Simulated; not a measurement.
**Mg started on a C site in 4H-SiC, 96 atoms, charge −2**

Computed with an electronic-structure code, DFT, PBEsol, PAW, plane waves.

Command:

```sh
dft run in.yaml --threads 2 --pin off --max-ram 30400MiB --runs-dir r --events-out ev --progress --plain --backend cuda --devices 0, --max-vram 18GiB
```

The input less its lattice and atoms:

```yaml
crystal:
  symmetry: { detect: false }
kpoints:
  mp_grid: { grid: [1, 1, 1], shift: [0.25, 0.25, 0.25] }
hamiltonian:
  xc: pbesol
total_charge: -2
scf:
  occupations: { method: fermi_dirac, width: 0.01 }
relax:
  f_tol: 0.03
  max_steps: 80
  escape_saddle: false
  adjacent_minimum: "off"
output:
  forces: true
  eigenvalues: true
  populations: true
  charged_corrections: { epsilon: 9.7 }
```

Start:

```
Si C Mg
1.0
     9.23420    0.00000    0.00000
     0.00000   10.66274    0.00000
     0.00000    0.00000   10.07595
Si C Mg
48 47 1
Direct
  0.99939 0.00216 0.49590
  0.33076 0.00165 0.49955
  0.16697 0.25290 0.49889
  0.99812 0.49937 0.49845
  0.66621 0.99935 0.49891
  0.50072 0.25052 0.49793
  0.33181 0.50048 0.49955
  0.16109 0.74839 0.50090
  0.83507 0.24910 0.50110
  0.66648 0.49998 0.49757
  0.49772 0.74592 0.50326
  0.83362 0.74758 0.49977
  0.99769 0.16817 0.25450
  0.33339 0.16833 0.24938
  0.16986 0.41903 0.25286
  0.00254 0.66894 0.25098
  0.66638 0.16724 0.24599
  0.50282 0.41712 0.25266
  0.33213 0.66174 0.24986
  0.16535 0.91836 0.25153
  0.83312 0.41660 0.24928
  0.66406 0.66523 0.25124
  0.50494 0.91636 0.25118
  0.83466 0.91673 0.24895
  0.16762 0.08522 0.74998
  0.99851 0.33225 0.75388
  0.49863 0.08204 0.74942
  0.33118 0.33153 0.75035
  0.16566 0.58003 0.74907
  0.99740 0.83421 0.74917
  0.83308 0.08392 0.75098
  0.66549 0.33335 0.75049
  0.50080 0.58717 0.74892
  0.33106 0.83503 0.74960
  0.83034 0.58523 0.75414
  0.66609 0.83523 0.74767
  0.00138 0.00234 0.99988
  0.33173 0.00327 0.99954
  0.16419 0.24990 0.99827
  0.99537 0.50034 0.99947
  0.66578 0.00074 0.00227
  0.49746 0.24707 0.00275
  0.32860 0.49740 0.99698
  0.16888 0.74755 0.99668
  0.83150 0.25169 0.00066
  0.66816 0.50003 0.00266
  0.49905 0.74864 0.00232
  0.83377 0.75178 0.99978
  0.99844 0.00125 0.18652
  0.33175 0.00065 0.18824
  0.16689 0.25299 0.18751
  0.99938 0.49910 0.18549
  0.66509 0.99658 0.18689
  0.49661 0.25115 0.18835
  0.33279 0.49437 0.18876
  0.16618 0.75442 0.19067
  0.83124 0.24920 0.18889
  0.67023 0.50347 0.18717
  0.49895 0.74633 0.18694
  0.83239 0.75103 0.18531
  0.99701 0.00136 0.68817
  0.33432 0.99633 0.68803
  0.16140 0.24924 0.68249
  0.00264 0.50208 0.68817
  0.66620 0.99930 0.68529
  0.50114 0.24732 0.68746
  0.33056 0.50175 0.69056
  0.16760 0.74990 0.68499
  0.83411 0.25082 0.68770
  0.66468 0.50175 0.68700
  0.49995 0.74971 0.68594
  0.83460 0.74893 0.68715
  0.99973 0.16757 0.43826
  0.33457 0.16814 0.43987
  0.16484 0.41544 0.43774
  0.99982 0.66785 0.44109
  0.66642 0.16671 0.43823
  0.33293 0.66502 0.43815
  0.16600 0.91416 0.44018
  0.83537 0.42042 0.44014
  0.66730 0.66717 0.44158
  0.50235 0.91582 0.43718
  0.83295 0.91589 0.43786
  0.17180 0.08396 0.93364
  0.00094 0.33370 0.93952
  0.49552 0.08209 0.93537
  0.33250 0.33271 0.93428
  0.16676 0.58571 0.93457
  0.99850 0.83351 0.93797
  0.83135 0.08335 0.93905
  0.66588 0.33276 0.93662
  0.50048 0.57877 0.93629
  0.33479 0.83330 0.93812
  0.82931 0.58324 0.93936
  0.66859 0.83071 0.93681
  0.49970 0.41793 0.43623
```

Steps:

```tsv
step	energy less the first (eV)	largest force component (eV/Å)
start	0.000	11.602
1	-6.725	4.340
2	-8.607	0.796
3	-8.737	0.444
4	-8.789	0.234
5	-8.983	0.636
6	-9.273	0.604
7	-9.344	1.453
8	-9.439	0.204
9	-9.450	0.103
10	-9.452	0.052
11	-9.453	0.016
```

End:

```
Si C Mg
1.0
     9.23420    0.00000    0.00000
     0.00000   10.66274    0.00000
     0.00000    0.00000   10.07595
Si C Mg
48 47 1
Cartesian
  9.2318 10.6622 5.0294
  3.0672 10.6405 5.0332
  1.5495 2.6470 5.0207
  0.0022 5.3645 5.0634
  6.1619 10.6368 5.0343
  4.6171 2.5792 5.1076
  2.3714 5.6838 5.2859
  1.5135 7.9773 5.0444
  7.6743 2.6490 5.0213
  6.8721 5.6970 5.2959
  4.6137 8.0085 5.0292
  7.7169 7.9795 5.0465
  9.2282 1.7744 2.5201
  3.0803 1.7724 2.5275
  1.5375 4.4384 2.4841
  9.2289 7.1047 2.4841
  6.1426 1.7721 2.5284
  4.6039 4.4836 2.4172
  3.0698 7.0878 2.4885
  1.5294 9.7639 2.5261
  7.6823 4.4375 2.4854
  6.1512 7.0876 2.4877
  4.6123 9.7599 2.5142
  7.6947 9.7622 2.5249
  1.5412 0.8755 7.5468
  9.2284 3.5258 7.5579
  4.6099 0.8319 7.5850
  3.0899 3.5155 7.5555
  1.5112 6.2158 7.5100
  9.2313 8.9026 7.5644
  7.6821 0.8746 7.5466
  6.1304 3.5151 7.5535
  4.6101 6.2183 7.5703
  3.0652 8.8753 7.5549
  7.7125 6.2199 7.5053
  6.1607 8.8762 7.5557
  9.2291 10.6564 10.0742
  3.0719 10.6407 0.0083
  1.5353 2.6515 10.0717
  9.2270 5.3297 10.0464
  6.1511 10.6413 0.0089
  4.6110 2.6467 10.0708
  3.0473 5.3319 10.0288
  1.5311 7.9838 10.0595
  7.6862 2.6513 10.0721
  6.1720 5.3294 10.0319
  4.6118 7.9849 10.0662
  7.6927 7.9832 10.0579
  9.2291 10.6589 1.8853
  3.0691 10.6498 1.8913
  1.5374 2.6503 1.8764
  9.2265 5.3229 1.8572
  6.1555 10.6501 1.8915
  4.6126 2.6485 1.8705
  3.0301 5.3435 1.8018
  1.5359 7.9975 1.8658
  7.6865 2.6504 1.8774
  6.1867 5.3384 1.8063
  4.6117 7.9857 1.8695
  7.6877 7.9957 1.8636
  9.2286 0.0055 6.9207
  3.0726 10.6371 6.9242
  1.5408 2.6477 6.9150
  9.2328 5.2681 6.9588
  6.1508 10.6377 6.9251
  4.6081 2.5681 7.0110
  3.1085 5.3004 6.9709
  1.5251 8.0217 6.9386
  7.6800 2.6492 6.9151
  6.1063 5.2972 6.9635
  4.6121 7.9854 6.9179
  7.7012 8.0272 6.9409
  9.2283 1.7729 4.4115
  3.0623 1.7228 4.4102
  1.5078 4.3771 4.3492
  0.0019 7.1258 4.3471
  6.1654 1.7186 4.4118
  3.0964 7.1503 4.3714
  1.5220 9.7657 4.4157
  7.7140 4.3776 4.3515
  6.1276 7.1472 4.3698
  4.6136 9.7644 4.4073
  7.7096 9.7610 4.4122
  1.5380 0.8740 9.4443
  9.2279 3.5314 9.4508
  4.6111 0.8443 9.4737
  3.0686 3.5385 9.4442
  1.5142 6.2274 9.4115
  9.2297 8.8892 9.4521
  7.6850 0.8740 9.4451
  6.1529 3.5380 9.4430
  4.6116 6.2142 9.4404
  3.0748 8.8709 9.4444
  7.7066 6.2255 9.4100
  6.1492 8.8715 9.4451
  4.6309 4.9823 4.8228
```

Self-consistency was reached.

Time: 53 s of wall time on one NVIDIA H100 with 2 processor threads, on a host shared with other runs; peak host memory 1.4 GiB.

Question: How much energy did the relaxation gain, and which atom moved most?

Answer: 9.45 eV in 11 steps, from a start with small random displacements; atom 10 (Si) moved 0.85 Å, the median atom 0.04 Å (drift of the whole cell removed).

The one k point has no symmetry partners, which can distort the end along one axis.
